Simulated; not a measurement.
The relaxed structure here is a generated cell of Mg: the first start was made by placing the elements on the sites of a structure type, and the end was not matched to a known phase here, so it may be hypothetical. Known forms of Mg include space group No. 194.

One stationary structure of Mg. Level of theory: r2SCAN (plane waves to 500 eV, PAW, scalar-relativistic).

```cif
data_Mg
_chemical_formula_sum 'Mg1'
_space_group_name_H-M_alt 'P 1'
_space_group_IT_number 1
_cell_length_a 3.08343
_cell_length_b 3.08343
_cell_length_c 3.08343
_cell_angle_alpha 108.751
_cell_angle_beta 108.751
_cell_angle_gamma 110.922
loop_
_space_group_symop_operation_xyz
  'x, y, z'
loop_
_atom_site_label
_atom_site_type_symbol
_atom_site_fract_x
_atom_site_fract_y
_atom_site_fract_z
_atom_site_occupancy
Mg1 Mg 0.50000 0.50000 0.00000 1
```

### Question
Find the space group and the Wyckoff positions (tolerance 0.01 Å).

### Answer
Space group I4/mmm (No. 139); a = 3.592 Å, b = 3.592 Å, c = 3.496 Å, α = 90.00°, β = 90.00°, γ = 90.00°

```
atom  site  symmetry       x       y       z
----  ----  --------  ------  ------  ------
Mg      2b     4/mmm  0.0000  0.0000  0.5000
```

### Question
Give the shortest distances between elements (the closest pairs, up to four, under 3.6 Å).

### Answer
Mg–Mg 3.08 Å.

The volume per atom comes out as 22.56 Å³ and the band gap is no gap (metallic). The density of states at the Fermi level is about 0.37 states/eV/atom (0.05 eV Fermi–Dirac broadening, 18×18×18 k-mesh).

No spin polarisation in the result.

The run could not lower the symmetry of its start; a shaken copy of this end point relaxes with r2SCAN to P6₃/mmc (No. 194), 0.03 eV/atom lower.
